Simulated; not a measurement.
Relaxed MgSe (rock salt):

```
MgSe
1.0
    0.00000     5.47223     5.47223
    2.73611     0.00000     2.73611
    2.73611     2.73611     0.00000
Se Mg
2 2
Direct
  0.00000   0.00000   0.00000
  0.50000   0.00000   0.00000
  0.25000   0.50000   0.50000
  0.75000   0.50000   0.50000
```

The atoms are displaced by Q × the pattern below (from a DFPT mode at L = (0.5, 0.0, 0.0), largest move 1; Q in Å), at fixed cell. It is one choice among 2 degenerate patterns. (q is in reciprocal vectors of the primitive cell; the cell shown is doubled to hold the pattern.)

```tsv
atom	x	y	z
Se1	0.285	-0.520	0.805
Se2	-0.285	0.520	-0.805
```

Atoms not listed stay in place.

The numbers are results of r2SCAN (plane waves to 500 eV, PAW, scalar-relativistic), not measurements. k mesh 5×10×10 (Γ-centred), Fermi-Dirac smearing 0.05 eV. Energies are smeared free energies. MgSe was relaxed with its symmetry unable to fall. The zero of ΔE is the undisplaced structure.

| Q (Å) | −dE/dQ from forces (eV/Å) | ΔE (meV/cell) |
|---|---|---|
| -0.180 | 1.173 | ? |
| -0.150 | 0.958 | 70.1 |
| -0.120 | 0.753 | ? |
| -0.090 | 0.557 | ? |
| -0.060 | 0.367 | 11.0 |
| -0.030 | 0.182 | ? |
| 0.000 | 0.000 | 0.0 |
| 0.030 | -0.182 | ? |
| 0.060 | -0.367 | 11.0 |
| 0.090 | -0.557 | ? |
| 0.120 | -0.753 | ? |
| 0.150 | -0.958 | 70.1 |
| 0.180 | -1.173 | ? |

Q: Some entries are withheld; supply them.

A: 
- -0.180, ΔE (meV/cell): 102.1
- -0.120, ΔE (meV/cell): 44.5
- -0.090, ΔE (meV/cell): 24.8
- -0.030, ΔE (meV/cell): 2.7
- 0.030, ΔE (meV/cell): 2.7
- 0.090, ΔE (meV/cell): 24.8
- 0.120, ΔE (meV/cell): 44.5
- 0.180, ΔE (meV/cell): 102.1

(A displaced cell: forces are minus the slopes of the energy, force constants its curvatures, and phonons follow from these.)
